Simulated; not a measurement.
Method: DFT PBE, scalar-relativistic, plane waves, PAW. All cells share a 420 eV cutoff and Γ-centred k meshes spaced at most about 0.3 Å⁻¹ (2π included). No spin polarisation.

These are static total energies at zero pressure.

Two forms of Te₈MoW₃ were relaxed alike.

A.

Space group P-6m2 (No. 187). a = 3.559 Å, b = 3.559 Å, c = 30.822 Å, α = 90.00°, β = 90.00°, γ = 120.00°
| atom | site | symmetry | x | y | z |
| --- | --- | --- | --- | --- | --- |
| Te | 2h | 3m. | 0.3333 | 0.6667 | 0.9414 |
| Te | 2h | 3m. | 0.3333 | 0.6667 | 0.4411 |
| Te | 2i | 3m. | 0.6667 | 0.3333 | 0.6915 |
| Te | 2i | 3m. | 0.6667 | 0.3333 | 0.1908 |
| Mo | 1e | -6m2 | 0.6667 | 0.3333 | 0.0000 |
| W | 2h | 3m. | 0.3333 | 0.6667 | 0.7504 |
| W | 1f | -6m2 | 0.6667 | 0.3333 | 0.5000 |

B.

Space group P-6m2 (No. 187). a = 3.558 Å, b = 3.558 Å, c = 35.191 Å, α = 90.00°, β = 90.00°, γ = 120.00°
```json
{"atom": "Te", "site": "2h", "symmetry": "3m.", "x": "0.3333", "y": "0.6667", "z": "0.9487"}
{"atom": "Te", "site": "2h", "symmetry": "3m.", "x": "0.3333", "y": "0.6667", "z": "0.1984"}
{"atom": "Te", "site": "2h", "symmetry": "3m.", "x": "0.3333", "y": "0.6667", "z": "0.4484"}
{"atom": "Te", "site": "2h", "symmetry": "3m.", "x": "0.3333", "y": "0.6667", "z": "0.6985"}
{"atom": "Mo", "site": "1a", "symmetry": "-6m2", "x": "0.0000", "y": "0.0000", "z": "0.0000"}
{"atom": "W", "site": "2g", "symmetry": "3m.", "x": "0.0000", "y": "0.0000", "z": "0.7501"}
{"atom": "W", "site": "1b", "symmetry": "-6m2", "x": "0.0000", "y": "0.0000", "z": "0.5000"}
```

Task: Which form is favoured at zero pressure, and by what margin per atom?

Result: They are level within the accuracy (2 meV/atom apart, with A the lower in these runs). A has Mo and W ordered on 2H molybdenite sites, space group P-6m2 (No. 187), 28.2 Å³/atom and a gap of 0.86 eV on its mesh; B has space group P-6m2 (No. 187), 32.1 Å³/atom and a gap of 0.87 eV. In A, around Te on its first site lie 3 Mo at 2.74 Å; Mo has 6 Te at 2.74 Å; W on a site of symmetry 3m has 6 Te at 2.74 Å; 4 more sites not described. In B, Te on its first site is surrounded by 3 Mo at 2.74 Å; Mo is surrounded by 6 Te at 2.74 Å; around W on a site of symmetry 3m lie 6 Te at 2.74 Å; 4 more sites not described. Both come from invented guesses. Shaken at random and relaxed again, B came back. Checks on A: no imaginary mode on a 2×2×1 q mesh.

Weakly bound directions are ill-defined at this level, which has no dispersion term (P-6m2 at 28.2 Å³/atom, P-6m2 at 32.1 Å³/atom), and this can change margins and order among such cells. These runs have no spin–orbit coupling, which can matter for Te and W. Kohn–Sham gaps at this level usually fall short of measured ones. The missing spin–orbit coupling can work the other way here. Cells without such a test can be saddle points.
